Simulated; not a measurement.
## Two inputs for Ca3Ru2N4

Cell: a Materials Project structure (computed, not necessarily an observed phase), atoms as given.

```cif
data_Ca3Ru2N4
_symmetry_space_group_name_H-M 'C2/c'
_symmetry_Int_Tables_number 15
_cell_length_a 10.9813
_cell_length_b 8.6038
_cell_length_c 5.3628
_cell_angle_alpha 90.000
_cell_angle_beta 90.766
_cell_angle_gamma 90.000
loop_
_atom_site_label
_atom_site_type_symbol
_atom_site_symmetry_multiplicity
_atom_site_Wyckoff_symbol
_atom_site_fract_x
_atom_site_fract_y
_atom_site_fract_z
Ca1 Ca 8 f 0.6155 0.3597 0.0413
Ca5 Ca 4 e 0.5000 0.0993 0.7500
Ru Ru 8 f 0.2884 0.8820 0.5876
N11 N 8 f 0.6123 0.3245 0.5237
N15 N 8 f 0.3442 0.9211 0.9309
```

One atom of each set is listed; the run and its k-mesh use a cell of 18 atoms with edges of 6.98, 6.98, 5.36 Å.

Reference run. The numbers come from a DFT calculation (PBE, plane waves and PAW, scalar-relativistic, collinear spin, 420 eV cutoff, Γ-centred 5×5×6 k-points, Fermi–Dirac smearing 0.05 eV). Start moments as typed (μB): 1 on each Ru, none on the rest.

Task: The input is changed as follows: `basis.ecutwfc`: not typed → 700 eV; `scf.mixing.algorithm`: not typed → msr1; `scf.mixing.beta`: not typed → 0.3; `scf.mixing.ndim`: not typed → 4. What happens to V_zz (10²¹ V/m²) and η?

Result: 

```
site  V_zz reference  η reference  V_zz changed  η changed
 Ca1            1.02         0.71          1.02       0.71
 Ca5            1.82         0.91          1.82       0.91
  Ru            2.97         0.95          2.97       0.95
 N11           -3.08         0.87         -3.09       0.87
 N15           -2.53         0.36         -2.54       0.35
```

No V_zz moves by more than 0.01. SCF iterations: 14 and 16.

On the reference run: With no gap above 0.1 eV, as in a metal, the gradients can converge slowly in k. Without spin–orbit coupling (the program notes it for Ru) the gradients can shift by some per cent, and by up to a factor of two, as the program warns. With these PAW files V_zz is typically within 2 to 3 % of all-electron values, but misses above 10 % occur on Ru. Semilocal functionals make gaps too small and can close them, so the real compound need not be a metal. The start moments die out, and the run ends without spin.

Time and hardware: of two timed runs behind this (inputs of 18 atoms), the shorter took 2.6 min of wall time and the longer 6.5 min, on 2 threads of Arm Neoverse V2. Launch command: `dft run input.yaml --threads 2 --pin off --max-ram 5120MiB --backend cpu --events-out ev --progress --plain --runs-dir out`. The hosts were shared, so the times are rough. The program was a development build.
